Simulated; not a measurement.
**ZrSnSe3: competing structures**

Computed with an electronic-structure code, DFT PBE, scalar-relativistic, plane waves, PAW. Settings: cutoff 420 eV, Γ-centred meshes spaced at most about 0.3 Å⁻¹, and about 0.25 Å⁻¹ or finer for metals (2π included), Gaussian smearing. Spin is collinear in cells that carry moments; the others ran without spin or lost their moments.

Energies over the elements count from the elements' standard structures at the same level, with no fitted energy shifts. The references include grey tin.

All energies are static (0 K, no zero-point motion). The comparison covers the computed candidates alone. Kohn–Sham gaps at this level usually fall short of measured ones. The zero gap of Pm-3m at 28.4 Å³/atom, P-6m2, I4/mcm, Pm-3m at 27.7 Å³/atom may come from the functional, which often closes small gaps. The reference form of Se is held partly by dispersion forces, which this level lacks. Another magnetic order may lie lower.

Invented guesses were relaxed alike, and ends that match in structure, energy and magnetic state were merged. ΔE counts from the first row. Coordination counts Se atoms around Sn and Zr (those within 1.25 times the shortest such distance or 1.15 times the sum of covalent radii; a plus sign parts nearer from farther groups; the shortest distance is added where it is long for a bond). The ends were matched against large subsets of the Crystallography Open Database and the Materials Project, so a missing match doesn't prove that a structure is unreported.

```tsv
#	reached from	type and space group	atoms	Å³/atom	coordination	ΔE (meV/atom)	gap on mesh (eV)	moments	in databases
1	KCrCl3 type (P4mm)	P4mm (No. 99)	5	31.3	Zr 1+4, Sn 4	0	0.91	none	no match
2	random cell	cubic perovskite, Pm-3m (No. 221)	5	28.4	Zr 6, Sn 12 from 3.7 Å	205	0.00	none	no match
3	GaFe3As type (P-6m2)	P-6m2 (No. 187)	5	25.6	Zr 3+6, Sn 6+2 from 3.1 Å	252	0.00	none	no match
4	SrSnO3 type (I4/mcm)	I4/mcm (No. 140)	10	26.7	Zr 4+4, Sn 2+4	580	0.00	parallel, 0.6 μB	no match
5	ZrRu3C type (Pm-3m)	cubic perovskite, Pm-3m (No. 221)	5	27.7	Zr 12 from 3.7 Å, Sn 6	1095	0.00	parallel, 1.3 μB	no match
```

The lowest: Space group P4mm (No. 99), tetragonal, a = 5.058 Å, c = 6.120 Å. Around Zr lie 1 Se at 2.42 Å and 4 Se at 2.69 Å; Sn has 4 Se at 2.94 Å; Se on a site of symmetry 2mm is surrounded by 2 Zr at 2.69 Å and 2 Sn at 2.94 Å; Se on a site of symmetry 4mm is surrounded by 1 Zr at 2.42 Å. Its energy over the elements is −0.790 eV/atom. Whether it is stable depends on the other phases of the system, which aren't compared here. An observed structure of this formula, if there is one, may be missing.

```
CELL_PARAMETERS angstrom
5.05833 0.00000 0.00000
0.00000 5.05833 0.00000
0.00000 0.00000 6.11952
ATOMIC_POSITIONS crystal
Zr 0.50000 0.50000 0.54847
Sn 0.00000 0.00000 0.15217
Se 0.50000 0.00000 0.39675
Se 0.50000 0.50000 0.94346
Se 0.00000 0.50000 0.39675
```

The second: Space group Pm-3m (No. 221), cubic, a = 5.219 Å. Around Zr lie 6 Se at 2.61 Å; Sn is surrounded by 12 Se at 3.69 Å (long contacts); Se is surrounded by 2 Zr at 2.61 Å, 4 Sn at 3.69 Å and 8 Se at 3.69 Å. Counting Se atoms around Sn and Zr, the first has Zr 1+4, Sn 4 and the second has Zr 6, Sn 12 from 3.7 Å. Cells relaxed within their symmetry can be saddle points.

Space group Pm-3m (No. 221). a = 5.219 Å, b = 5.219 Å, c = 5.219 Å, α = 90.00°, β = 90.00°, γ = 90.00°
```csv
atom,site,symmetry,x,y,z
Zr,1a,m-3m,0.0000,0.0000,0.0000
Sn,1b,m-3m,0.5000,0.5000,0.5000
Se,3d,4/mm.m,0.5000,0.0000,0.0000
```

Some types were kept out of the candidates beforehand, so the set may lack a known form.
